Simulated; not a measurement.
Property card for two-dimensional AgRh2

AgRh2:
```
CELL_PARAMETERS angstrom
      4.51453     0.00000     0.00000
     -2.25727     3.90970     0.00000
      0.00000     0.00000    26.00000
ATOMIC_POSITIONS crystal
  Ag 0.00000 0.00000 0.50000
  Rh 0.33333 0.66667 0.50000
  Rh 0.66667 0.33333 0.50000
```
The run is spin-polarised; directions of the spins, atom by atom: 0 ↑ ↑.
Free-standing layer in the xy plane with vacuum along z and no interaction between images.

Method: plane-wave PAW r²SCAN+D4. Lattice and atoms are relaxed at this level; other levels are named.

**Structure**

```
Property                                    Result
-------------------------------------  -----------
In-plane lattice                       a = 4.515 Å
Distance between the outermost nuclei       0.00 Å
```

**Electronic structure**

```
Quantity                Result
--------------------  --------
Electronic character  metallic
Work function          5.53 eV
```

**Magnetism**

```
Property                   Value
--------------  ----------------
Magnetic order     ferromagnetic
Net moment      0.79 μB per atom
```

Space group P6/mmm. The layer was typed in or built on a layer type; whether it exists free-standing was not checked. It is flat by the symmetry kept. Symmetry was held in the r²SCAN+D4 relaxation; whether a distortion lowers the energy is not shown. Magnetic state: ferromagnetic, not a proven ground state. A start with antiparallel Rh moments lost its moments and ended higher in energy. Other orbital occupations within this spin state were not tried. The pairwise dispersion correction was not fitted to metals.

Potentials: the later of the program's two PAW sets.
